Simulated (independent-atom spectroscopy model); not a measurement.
**X-ray fluorescence of CeMnSi₂**

Material: CeMnSi₂, density 5.775 g/cm³ (from a cell in the Crystallography Open Database). Calculated with the Sherman equation for a thick sample under monochromatic light: primary fluorescence only, ideal detector. Only a fixed set of main lines is modelled (Kα, Kβ; from Sc Lℓ, Lη, Lα, Lβ1-4,6,15, Lγ1-3; from Gd Mα and Mβ, which are rough), and Siegbahn partners within 80 eV are merged at their weighted mean. Lines under 1 keV or 0.3 % are left out.

Conditions: 59.54 keV photons, incidence 45°, take-off 45° from the surface.

```csv
energy (keV),assignment,relative intensity,depth (μm)
4.838,"Ce Lα1,2",0.55,4.7
5.263,Ce Lβ1,0.36,5.8
34.279,Ce Kα2,53.7,110
34.720,Ce Kα1,100.0,110
39.170,Ce Kβ3,11.8,130
39.258,Ce Kβ1,22.8,130
40.230,Ce Kβ2,7.7,130
```

The depth is the 1/e sampling depth of each line in this geometry.

No peak is listed for Mn, Si: its lines are not excited, lie outside the range or fall under the cut.
